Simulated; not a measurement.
**Ba₃PbO: computed property card**

Ba3PbO (anti-perovskite, Pm-3m), a = b = c = 5.489 Å, α = β = γ = 90.00°.

Space group Pm-3m (No. 221), anti-perovskite; conventional cell a = b = c = 5.4893 Å, α = β = γ = 90.00°.

Method: r²SCAN (plane waves, PAW). The cell and atoms are relaxed at this level. Other levels are named where they apply.

### Cell and energy

```json
{
  "volume_per_atom": "33.08 Å³",
  "density": "6.38 g/cm³",
  "Formation energy from the elements (no fitted shifts)": "-154 kJ/mol of atoms"
}
```

### Electronic structure

```json
{
 "electronic_character": "no gap, with almost no states at the Fermi level (zero-gap or semimetallic)",
 "Density of states at the Fermi level": "0.02 states/eV per atom (mean over ±0.08 eV)",
 "Gap with spin–orbit coupling": "about 0.03 eV on the mesh and path"
}
```

### Mechanics

```json
{
 "Bulk modulus (Birch–Murnaghan fit)": "38.7 GPa",
 "Pressure derivative B′": "4.4"
}
```

### Charges

```json
{
  "bader_charges": "Pb -2.14, Ba +1.21, O -1.50 e"
}
```

The workflow started from an entry of the Crystallography Open Database (COD). Its standing as an ambient phase is unchecked. Symmetry was held in the r²SCAN relaxation; whether a distortion lowers the energy is not shown. A small band overlap can be real or an error of a semilocal functional. The references are the lowest solids computed at this level, not always the standard phases (solids in place of the gases). Scalar-relativistic: spin–orbit coupling is off unless named, which matters more the heavier the elements.

Potentials: the later of the program's two PAW sets.
